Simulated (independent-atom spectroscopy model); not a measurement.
# Angle-resolved photoemission from 0.36 nm Ir on Al₂O₃

Simulated: angle-resolved photoelectron peak ratio of a uniform film on a substrate, with effective attenuation lengths from TPP-2M inelastic mean free paths (nominal band gaps) corrected for elastic scattering by the single-scattering albedo, Dirac-Hartree-Slater cross sections, magic-angle geometry in the dipole approximation. Angles are from the surface normal. Film Ir (21.47 g/cm³) on Al₂O₃ (3.95 g/cm³), photon energy 1486.7 eV, peaks Ir 4d5/2 (film) and O 1s (substrate).

Attenuation lengths: 1.03 nm for the film peak in the film, 0.872 nm for the substrate peak in the film and 2.06 nm in the substrate.

The ratio is R = R∞·[1 − exp(−d/(L_f cos θ))]/exp(−d/(L_s cos θ)), with L_f and L_s the first two lengths and R∞ = 1.796 the ratio of the bulk signals, which holds the third.

| emission angle (°) | film/substrate ratio |
| --- | --- |
| 0 | 0.801 |
| 10 | 0.816 |
| 20 | 0.866 |
| 30 | 0.961 |
| 40 | 1.13 |
| 45 | 1.26 |
| 50 | 1.43 |
| 55 | 1.68 |
